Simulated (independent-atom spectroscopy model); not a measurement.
# X-ray reflectivity of Pd / GaN

Simulated: specular X-ray reflectivity by Parratt recursion with Névot-Croce roughness and Henke factors; no beam divergence or background; θ is the grazing angle of incidence, not 2θ. Photon energy 6930.3 eV; layers from the top.

| layer | density (g/cm³) | thickness (nm) | roughness of its top (nm) |
| --- | --- | --- | --- |
| Pd | 10.34 | 3.92 | 0.86 |
| GaN | 6.15 | substrate | 0.85 |

(θ (°), log₁₀ R): (0.100, -0.02), (0.150, -0.03), (0.200, -0.05), (0.250, -0.06), (0.300, -0.08), (0.350, -0.11), (0.400, -0.30), (0.450, -0.59), (0.500, -0.78), (0.550, -0.94), (0.600, -1.10), (0.650, -1.25), (0.700, -1.41), (0.750, -1.57), (0.800, -1.73), (0.850, -1.90), (0.900, -2.07), (0.950, -2.25), (1.000, -2.45), (1.050, -2.65), (1.100, -2.86), (1.150, -3.08), (1.200, -3.32), (1.250, -3.57), (1.300, -3.82), (1.350, -4.06), (1.400, -4.26), (1.450, -4.40), (1.500, -4.47), (1.550, -4.50), (1.600, -4.52), (1.650, -4.55), (1.700, -4.59), (1.750, -4.64), (1.800, -4.71), (1.850, -4.79), (1.900, -4.89), (1.950, -5.00), (2.000, -5.12), (2.050, -5.26), (2.100, -5.41), (2.150, -5.57), (2.200, -5.74), (2.250, -5.93), (2.300, -6.13), (2.350, -6.35), (2.400, -6.58), (2.450, -6.83), (2.500, -7.09), (2.550, -7.37), (2.600, -7.64), (2.650, -7.88), (2.700, -8.07), (2.750, -8.19), (2.800, -8.25), (2.850, -8.30), (2.900, -8.35), (2.950, -8.42), (3.000, -8.50), (3.050, -8.59)

The reflectivity stays below one half from 0.4° on. Away from its ends the grid shows no minima deeper than 0.02 in log₁₀ R, and log₁₀ R is -8.6 at 3.05°.
